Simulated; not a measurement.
A scan (energy over volume and axial ratio; atoms clamped) gave these values. All values below come from r2SCAN (plane waves to 500 eV, PAW, scalar-relativistic).

| Item | Value |
|---|---|
| Shear modulus C′ = (C11 − C12)/2 (fit, atoms clamped) | 90 GPa |

Task: Of these crystals, all scanned alike, which one is it?
(A) LaBi (rock salt)
(B) CsHgCl₃ (cubic perovskite)
(C) Sc₃PbC (anti-perovskite)
(D) NiO (rock salt)

Result: C, Sc₃PbC (anti-perovskite). The others have, for the shear modulus C′ = (C11 − C12)/2: NiO 127 GPa, CsHgCl3 16 GPa, LaBi 53 GPa

All were relaxed with their symmetry unable to fall. At this level the bands of CsHgCl3 touch or barely overlap. LaBi is run without spin polarisation. NiO is run spin-polarised and with no Hubbard U; the real compound is an antiferromagnetic insulator, a state that this run doesn't describe. Relaxed NiO ends ferromagnetic. Sc3PbC is run without spin polarisation. Spin-orbit coupling is left out. This structure of Sc3PbC comes from the Materials Project and wasn't matched to a measured cell, so whether it has been observed is unchecked. The magnetic order is the one the run started from; other orders were not tried. (This holds for the magnetic or f-shell members.) With partly filled bands, the response to shear is sensitive to the k mesh, so small differences along c/a are uncertain.

(A scan under strain: stresses follow from slopes of the energy per volume, elastic moduli from its curvatures.)
